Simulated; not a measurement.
Rb$_{2}$TlAgF$_{6}$, in the lowest of the structures calculated here: Fm-3m (No. 225), cF40; a = b = c = 9.0372 Å, α = β = γ = 90.00°; Rb 8c (0.250, 0.250, 0.250); Tl 4a (0.000, 0.000, 0.000); Ag 4b (0.500, 0.500, 0.500); F 24e (0.000, 0.000, 0.240). Computed with r2SCAN (plane waves to 500 eV, PAW, scalar-relativistic). Element references, the lowest calculated here: Tl (P6₃/mmc), Rb (I4/mmm, not the ambient form), Ag (Fm-3m), F (R-3m, a generated molecular cell); gases are represented by their molecular solids.

Total energies (eV/atom, σ → 0; comparable only within this code, potentials and settings):

| phase | E (eV/atom) |
|---|---|
| Rb2TlAgF6 (Fm-3m) | -3048.247 |
| Tl (P6₃/mmc) | -11458.585 |
| Rb (I4/mmm) | -3277.996 |
| Ag (Fm-3m) | -7603.941 |
| F (R-3m) | -806.898 |
| TlF3 (Pnma) | -3471.794 |

### Question
What is the formation energy of this Fm-3m form of Rb2TlAgF6 from the elements?

### Answer
E_f = -3048.247 − [2 × (-3277.996) + 1 × (-11458.585) + 1 × (-7603.941) + 6 × (-806.898)] / 10 = -2.26 eV/atom (-22.6 eV per formula unit).

Static energies, no anion corrections, no zero-point energy. Values are rounded to 0.01 eV/atom. Spin-orbit coupling is missing from these energies, which matters for elements this heavy. The compounds carry no spin polarisation.
